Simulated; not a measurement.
The cell whose phonons are given is a generated cell of MoS2: the first start was made by placing the elements on the sites of a structure type, and the end was not matched to a known phase here, so it may be hypothetical. Known forms of MoS2 include space group No. 160, 194.

Phonons of a relaxed structure of MoS2 by density-functional perturbation theory (low response-accuracy setting, no LO–TO term) at Γ and zone-boundary points with q components 0 or ½ of the primitive reciprocal vectors. The numbers are results of PBE (plane waves to 420 eV, PAW, scalar-relativistic), not measurements. Γ-centred k-mesh 10×8×16, Fermi–Dirac smearing 0.05 eV. The values are rounded to 5 cm⁻¹; in metals and narrow-gap cells they move by 10 % and more with mesh and smearing.

```xyz
6
Lattice="5.2671 0.0000 0.0000 0.0000 6.0230 0.0000 0.0000 0.0000 3.1612" Properties=species:S:1:pos:R:3 pbc="T T T"
Mo     0.0000     0.0000     0.0000
Mo     2.6336     3.0115     1.5806
S      1.0209     2.1670     0.0000
S      3.6545     0.8445     1.5806
S      1.6127     5.1785     1.5806
S      4.2462     3.8560     0.0000
```

Space group Pnnm (No. 58), AFLOW prototype AB2_oP6_58_a_g (as in Fe2C).

```csv
q,wavenumbers (cm⁻¹; i marks imaginary)
Γ,"0 (×3), 165, 170, 185, 200, 215, 220, 225, 240, 250, 260, 270, 275, 315, 375, 440"
"X (½, 0, 0)","125 (×2), 135 (×2), 160 (×2), 220 (×2), 235 (×2), 255 (×2), 265 (×2), 350 (×2), 395 (×2)"
"Y (0, ½, 0)","105 (×2), 125 (×2), 170 (×2), 245 (×2), 250 (×2), 255 (×2), 265 (×2), 340 (×2), 395 (×2)"
"S (½, ½, 0)","125 (×2), 130 (×2), 195 (×2), 210 (×2), 220 (×2), 245 (×2), 265 (×2), 325 (×2), 395 (×2)"
```

**Question.** What do these wavenumbers say about the structure?

**Answer.** No instability shows at these points (nothing beyond 15i cm⁻¹, the threshold used here). Other wavevectors were not sampled, so this does not prove stability.

No spin polarisation in the result.
